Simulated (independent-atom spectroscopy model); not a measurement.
## Microprobe k-ratios of VReO₄

Material: VReO₄, density 7.989 g/cm³ (from a DFT-relaxed cell). k-ratios are calculated against notional pure-element standards by Monte Carlo with 8000 tracks; absorption is included, secondary fluorescence is not, and H to Be give no line. Absorption of lines under 1 keV comes from tables that are poor there, so their k-ratios are uncertain by tens of per cent; lines near an edge of the matrix are ill-defined too.

Input settings:

```yaml
task: "epma"
elements: ["V", "Re", "O"]
counts: [1, 1, 4]
density: 7.989   # g/cm^3
beam_energy: 10.0   # keV
take_off_angle: 40   # deg
```

Beam 10 keV at normal incidence, take-off angle 40°.

```
 line  mass share (%)  k-ratio  k / mass fraction  escaping fraction  mean depth (nm)
 V Kα            16.9    0.179               1.06               0.96               80
Re Mα            61.8    0.514               0.83               0.86              110
 O Kα            21.3    0.126               0.59               0.36              130
```

Run: 0.37 s of CPU time on 1 thread of Intel(R) Xeon(R) Processor @ 2.60GHz (shared host), peak memory 0.87 GiB. The time includes the standards where they had not yet been cached.
